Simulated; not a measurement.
A starting guess for NbP:

```xyz
6
Lattice="5.6595 0.0000 0.0000 -2.8297 4.9012 0.0000 0.0000 0.0000 4.5667" Properties=species:S:1:pos:R:3 pbc="T T T"
Nb     2.8297     0.0000     0.0000
Nb     1.4149     2.4506     0.0000
Nb    -1.4149     2.4506     0.0000
P      0.0000     0.0000     0.0000
P      0.0000     3.2675     2.2833
P      2.8297     1.6337     2.2833
```

Question: What pressure does plane-wave PAW PBE find here?

Answer: -16.1 GPa.

Question: Cell and atoms are relaxed under the start's symmetry. What changes?

Answer: The volume shrinks by 14.5 % and the energy changes by -265 meV/atom; space group P6/mmm. Structure at the end of this first relaxation, on a coarse k-mesh:
```xyz
6
Lattice="5.5836 0.0000 0.0000 -2.7918 4.8355 0.0000 0.0000 0.0000 4.0109" Properties=species:S:1:pos:R:3 pbc="T T T"
Nb     2.7918     0.0000     0.0000
Nb     1.3959     2.4178     0.0000
Nb    -1.3959     2.4178     0.0000
P      0.0000     0.0000     0.0000
P      0.0000     3.2237     2.0054
P      2.7918     1.6118     2.0054
```

A made-up cell: these elements were put on the sites of a structure type; neither database checked (COD, Materials Project) lists it. COD files the formula under space group No. 141, so this cell is another polymorph or a model. Its standing as an ambient phase is unchecked. The cell was relaxed with PBE under the symmetry of its start; whether a distortion lowers the energy is not shown. No spin polarisation was allowed.

Potentials: the later of the program's two PAW sets.
